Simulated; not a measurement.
An unnamed-code run. Input:

Unnamed-code input:
```yaml
crystal:
  lattice:
    - [0.0, 2.464916877, 2.464916877]
    - [2.464916877, 0.0, 2.464916877]
    - [2.464916877, 2.464916877, 0.0]
  atoms:
    - { symbol: Ru, position: [0.0, 0.0, 0.0] }
    - { symbol: Al, position: [0.5, 0.5, 0.5] }
kpoints:
  mp_grid: { grid: [30, 30, 30] }
hamiltonian:
  xc: pbesol
  pseudopotentials: { paw: { folder: ./paw }, kind: paw }
scf:
  occupations: { method: fermi_dirac, width: 0.1 }
elastic: { mode: relaxed_ion, stencil: two_point, amplitude: 0.005, f_tol: 0.0005 }
```

Output (shortened):

```
Pseudopotentials: kind: paw
Pseudopotential: Ru, paw, valence charge 16
Pseudopotential: Al, paw, valence charge 3
Functional definition: PBEsol
Crystal: 2 atoms, lattice volume = 29.953 Å³
Basis set: ecut = 420 eV, 561 PW (Γ), exchange–correlation on 48×48×48 points (8 copies of the dense FFT grid, shifted against one another)
Bands: 14, of which v1, the nominal top of the filled ones, is band 10 counted from 1 (9 counted from 0)
Symmetry: 48 space group operations
Space group: Fm-3m (ITA 225), of the structure as read, at distance tolerance 3.1e-5 Å
k-points: 752 of 27000
PAW frozen core: Ru, regenerated for the run's functional, and the local potential with it
PAW frozen core: Al, regenerated for the run's functional, and the local potential with it
Initial density: superposition of atomic densities (chi_scale 0.1, normalization cell, long waves kept (reshape's long-wave potential 0.00 eV rms))
Initial wavefunctions: pseudopotential atomic-orbital guess
Eigensolver: davidson
Functional: x = pbesol(κ = 0.804, μ = 0.12345679012345678), c = pbesol(β = 0.046)
all-band conjugate gradients solve this SCF's bands
SCF 1 converged in 9 iterations: F = -6340.688166 eV  dr2 = 7.40e-16
density extrapolation: transplant  |δρ|_rms = 2.949e-2 e/Å³  SAD shift = 6.881e-3 e/Å³
Crystal: 2 atoms, lattice volume = 29.803 Å³
Symmetry: 16 space group operations
k-points: 1992 of 27000
Initial density: handed on by an earlier stage of this run
Initial wavefunctions: those handed on with the density
SCF 2 converged in 7 iterations: F = -6340.687094 eV  dr2 = 2.71e-14
density extrapolation: first-order (α = -2.000)  |δρ|_rms = 2.949e-2 e/Å³  SAD shift = 6.826e-3 e/Å³
Crystal: 2 atoms, lattice volume = 30.103 Å³
Basis set: ecut = 420 eV, 593 PW (Γ), exchange–correlation on 48×48×48 points (8 copies of the dense FFT grid, shifted against one another)
SCF 3 converged in 5 iterations: F = -6340.687613 eV  dr2 = 1.15e-14
density extrapolation: transplant  |δρ|_rms = 2.949e-2 e/Å³  SAD shift = 3.706e-3 e/Å³
Crystal: 2 atoms, lattice volume = 29.953 Å³
Basis set: ecut = 420 eV, 577 PW (Γ), exchange–correlation on 48×48×48 points (8 copies of the dense FFT grid, shifted against one another)
Symmetry: 8 space group operations
k-points: 3736 of 27000
SCF 4 converged in 8 iterations: F = -6340.688348 eV  dr2 = 1.02e-15
density extrapolation: first-order (α = -2.000)  |δρ|_rms = 2.949e-2 e/Å³  SAD shift = 3.706e-3 e/Å³
Crystal: 2 atoms, lattice volume = 29.953 Å³
SCF 5 converged in 6 iterations: F = -6340.688348 eV  dr2 = 1.73e-15
SCF converged after 9 iterations
Free energy (F): -6340.688166 eV
Harris-Foulkes:  -6340.688166 eV  (|F-HF|=9.09e-13)
Internal energy: -6340.620904 eV  (E = F + TS)
E sigma→0 (E₀):  -6340.654535 eV
Entropy (-TS):   -0.067262 eV (-33.631 meV/atom)
Fermi energy:    14.064642 eV
--- Per-component energies (eV) ---
  E_band       = -159.333568
  E_kinetic    = 488.259779
  E_local      = -1914.007770  (includes V_loc(G=0)·N_el)
  E_nonlocal   = 432.058843
  E_hartree    = 687.000998
  E_xc         = -206.526193
  E_vxc        = -243.801421  (∫ρ·V_xc dr)
  E_paw        = -3900.453129  (= ΣΔE_a)
  E_vpaw       = -295.845635  (= ΣTr[D̂ρ^β])
  E_aug_tail   = 0.000640  (compensation charges beyond the density's cutoff)
  E_ewald      = -1927.226509
  E_core_change = 0.272436  (= ΣΔE_core)
  E_smearing   = -0.067262  (= −TS)
  E_closure    =  0.000000  (closes the sum)
  Σ components = -6340.688166   (vs F -6340.688166, Δ=0.00e0)
--- Forces (eV/Å), atoms counted from 1 ---
  atom   1  Ru     0.00000000     0.00000000     0.00000000
  atom   2  Al     0.00000000     0.00000000     0.00000000
  max |Σ_I F_I| component: 0.0 eV/Å
--- Stress (GPa, compression-positive) ---
        0.262194       0.000000       0.000000
        0.000000       0.262194       0.000000
        0.000000       0.000000       0.262194
  P = ⅓ Tr σ = 0.2622 GPa (2.622 kbar)
  The stress holds the Pulay correction. Without it, at fixed plane waves, as pw.x and ABINIT print it: P = 0.1696 GPa
  The stress includes an estimate of the error left by incomplete SCF convergence (largest component  0.0000 GPa; it does not cover the PAW one-centre terms).
--- Band table (eV; the first three rows and the last of 752) ---
  k-point 0: bands = ["-57.6641", "-27.7451", "-27.7451", "-27.7451", "4.8728", "11.9566", "11.9566", "11.9566", "12.2979", "12.2979", "20.7835", "20.7835", "20.7835", "24.0980"]
  k-point 1: bands = ["-57.6640", "-27.7459", "-27.7452", "-27.7452", "4.8961", "11.9409", "11.9653", "11.9653", "12.2892", "12.2892", "20.7134", "20.8150", "20.8150", "24.1001"]
  k-point 2: bands = ["-57.6639", "-27.7484", "-27.7456", "-27.7456", "4.9659", "11.8946", "11.9859", "11.9859", "12.2697", "12.2697", "20.5099", "20.9078", "20.9078", "24.0985"]
  k-point 751: bands = ["-57.6572", "-27.7977", "-27.7933", "-27.7763", "8.7870", "10.7376", "10.8375", "11.6050", "14.1566", "15.3812", "15.5622", "15.8061", "17.5629", "25.5607"]
  band table: 14 of 14 bands, residual norms ≤ 1.0e-3 eV
--- Elastic constants: 2 strain directions × 2 members + reference (group order 48) ---
  dense FFT box of the reference and of every strained cell: 24×24×24
  strains applied: 11, 23; error gains: componentwise 1.00 (the most a stress slope's error grows in a printed constant), spectral 1.73 (1 for all six strains …
  C = ∂σ_k/∂η_j (tension-positive GPa; Voigt order 11 22 33 23 13 12):
       346.926     60.481     60.481      0.000      0.000      0.000
        60.481    346.926     60.481      0.000      0.000      0.000
        60.481     60.481    346.926      0.000      0.000      0.000
         0.000      0.000      0.000    -78.215      0.000      0.000
         0.000      0.000      0.000      0.000    -78.215      0.000
         0.000      0.000      0.000      0.000      0.000    -78.215
  reference stress σ⁰ (GPa):     -0.262     -0.262     -0.262      0.000      0.000      0.000
  moduli (Voigt/Reuss/Hill, GPa): K = 155.96/155.96/155.96   G = 10.36/-204.99/-97.31   E = -368.61   ν = 0.894
  mechanically stable: NO (min eigenvalue of sym C = -78.21 GPa)
  strain η (Voigt 11):  stress-route row diagonal C_11 = 346.93 GPa, energy-path curvature d²(F+E_count+ΔE)/dδ²/Ω₀ = 346.85 GPa
         δ    σ_11 (GPa)             F (eV)   n_scf  n_hpsi   n_pw
    -5.000e-3      -2.0446       -6340.6870943       7  504067    604   relax 0 steps, max|allowed force component| 0.00e0 eV/Å
     5.000e-3       1.4246       -6340.6876128       5  410328    604   relax 0 steps, max|allowed force component| 0.0 eV/Å
  strain η (Voigt 23):  stress-route row diagonal C_44 = -78.21 GPa, energy-path curvature d²(F+E_count+ΔE)/dδ²/Ω₀ = -78.09 GPa
         δ    σ_23 (GPa)             F (eV)   n_scf  n_hpsi   n_pw
    -5.000e-3       0.3911       -6340.6883477       8  977180    604   relax 0 steps, max|allowed force component| 0.0 eV/Å
     5.000e-3      -0.3911       -6340.6883477       6  901479    604   relax 0 steps, max|allowed force component| 0.0 eV/Å
```

Cost: about 8 core-minutes (a rough figure) on shared cores.

The start of the workflow was typed in or built on a structure type; neither database checked (COD, Materials Project) lists it. COD files the formula under space group No. 221, so this cell is another polymorph or a model. Whether it is the stable phase at ambient conditions was not checked. Symmetry was held in the PBEsol relaxation. At this level the phase is mechanically unstable. The run is not spin-polarised. Its formation energy is positive at this level, so the cell may be metastable or incomplete. As this level gives no gap, shear constants depend on the k-mesh and smearing (Fermi–Dirac, 0.1 eV here). Spin–orbit coupling is left out wherever it is not named.

Potentials: the earlier of the program's two PAW sets. The files were generated under PBE; for other functionals the program regenerates the frozen cores, and for LDA and PBEsol the local potential too.

The unnamed code is a plane-wave DFT program.
